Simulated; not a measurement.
SiO2 in space group Pn-3m (No. 224; Si on 2a, O on 4b) at seven volumes, DFT-LDA with PAW potentials, scaled uniformly. One row is withheld.

| V (Å³/atom) | P (GPa) |
|---|---|
| 8.035 | 34.66 |
| 8.300 | 21.31 |
| 8.565 | 9.85 |
| 8.830 | 0.00 |
| 9.095 | -8.47 |
| 9.360 | ? |
| 9.625 | -21.98 |

**Question.** Fit the shown pressures and predict the withheld one.

**Answer.** P = (3/2)B₀(x^(7/2) − x^(5/2))[1 + (3/4)(B′ − 4)(x − 1)] with x = (V₀/V)^(2/3). Least squares on the six rows gives V₀ = 8.830 Å³/atom, B₀ = 304 GPa, B′ = 4.04. At V = 9.360, x = 0.9619 and P = -15.75 GPa. The run itself gave -15.74 GPa.

The workflow started from a Materials Project entry (that database holds measured and hypothetical structures alike); the Crystallography Open Database copy checked does not list it. It is not the phase usual at ambient conditions (space group No. 92, 152, 154). The cell was relaxed with LDA under the symmetry of its start; phonons on a q-mesh show no instability.

Potentials: the earlier of the program's two PAW sets. The files were generated under PBE; for other functionals the program regenerates the frozen cores, and for LDA and PBEsol the local potential too.
